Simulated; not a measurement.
## How far is this InAs3 from the hull?

Method: DFT PBE, scalar-relativistic, plane waves, PAW. Settings: cutoff 420 eV, Γ-centred meshes spaced at most about 0.3 Å⁻¹, and about 0.25 Å⁻¹ or finer for metals (2π included), Gaussian smearing. No spin polarisation.

The zero of energy is the elements' standard structures at the same level; no fitted shifts are applied.

Temperature and zero-point effects are left out. The reference form of As is held partly by dispersion forces, which this level lacks.

The competitors are the elements and 2 reference phases of this chemical system (from databases or known types: In3As, InAs), relaxed at the same level; other known phases may be missing.

The candidate was reached from: random cell.

```
CELL_PARAMETERS angstrom
-2.80709 2.80709 2.80709
2.80709 -2.80709 2.80709
2.80709 2.80709 -2.80709
ATOMIC_POSITIONS crystal
In 0.00000 0.00000 0.00000
As 0.00000 0.50000 0.50000
As 0.50000 0.00000 0.50000
As 0.50000 0.50000 0.00000
```

The lowest competing mixture at this composition:

```
phase      space group             source  share of atoms  ΔE_f (eV/atom)
   As                -            element          0.5000         -0.0005
 InAs  F-43m (No. 216)  Materials Project          0.5000          -0.244
```

The lowest database cell of As (-0.0005) lies slightly below the reference, hence the non-zero entry.

Question: What are the hull's energy here, the candidate's formation energy and its margin?

Answer: The hull lies at -0.122 eV/atom, the weighted sum of the last column. The candidate has 0.067 eV/atom, which is 189 meV/atom above it (190 meV/atom from unrounded values). The candidate matches no cell in the subsets of the Crystallography Open Database and the Materials Project at hand. It is metastable at best. Whether it is a true minimum wasn't tested by phonons.
